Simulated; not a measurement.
A starting guess for As2Pt:

```yaml
crystal:
  lattice:
    - [5.96650, 0.00000, 0.00000]
    - [0.00000, 5.96650, 0.00000]
    - [0.00000, 0.00000, 5.96650]
  atoms:
    - { symbol: Pt, position: [0.00000, 0.00000, 0.00000] }
    - { symbol: Pt, position: [0.50000, 0.00000, 0.50000] }
    - { symbol: Pt, position: [0.50000, 0.50000, 0.00000] }
    - { symbol: Pt, position: [0.00000, 0.50000, 0.50000] }
    - { symbol: As, position: [0.38300, 0.38300, 0.38300] }
    - { symbol: As, position: [0.11700, 0.61700, 0.88300] }
    - { symbol: As, position: [0.88300, 0.11700, 0.61700] }
    - { symbol: As, position: [0.61700, 0.88300, 0.11700] }
    - { symbol: As, position: [0.61700, 0.61700, 0.61700] }
    - { symbol: As, position: [0.88300, 0.38300, 0.11700] }
    - { symbol: As, position: [0.11700, 0.88300, 0.38300] }
    - { symbol: As, position: [0.38300, 0.11700, 0.88300] }
```

Question: What pressure and largest force component does plane-wave PAW PBEsol find here?

Answer: 1.1 GPa and 0.01 eV/Å.

Question: Cell and atoms are relaxed under the start's symmetry. What changes?

Answer: The volume grows by 0.7 % and the energy changes by 0 meV/atom; space group Pa-3. Structure at the end of this first relaxation, on a coarse k-mesh:
```yaml
crystal:
  lattice:
    - [5.98040, 0.00000, 0.00000]
    - [0.00000, 5.98040, 0.00000]
    - [0.00000, 0.00000, 5.98040]
  atoms:
    - { symbol: Pt, position: [0.00000, 0.00000, 0.00000] }
    - { symbol: Pt, position: [0.50000, 0.00000, 0.50000] }
    - { symbol: Pt, position: [0.50000, 0.50000, 0.00000] }
    - { symbol: Pt, position: [0.00000, 0.50000, 0.50000] }
    - { symbol: As, position: [0.38314, 0.38314, 0.38314] }
    - { symbol: As, position: [0.11686, 0.61686, 0.88314] }
    - { symbol: As, position: [0.88314, 0.11686, 0.61686] }
    - { symbol: As, position: [0.61686, 0.88314, 0.11686] }
    - { symbol: As, position: [0.61686, 0.61686, 0.61686] }
    - { symbol: As, position: [0.88314, 0.38314, 0.11686] }
    - { symbol: As, position: [0.11686, 0.88314, 0.38314] }
    - { symbol: As, position: [0.38314, 0.11686, 0.88314] }
```

The PBEsol relaxation kept the symmetry of its start. The run is not spin-polarised. Spin–orbit coupling is left out wherever it is not named.

Potentials: the later of the program's two PAW sets.
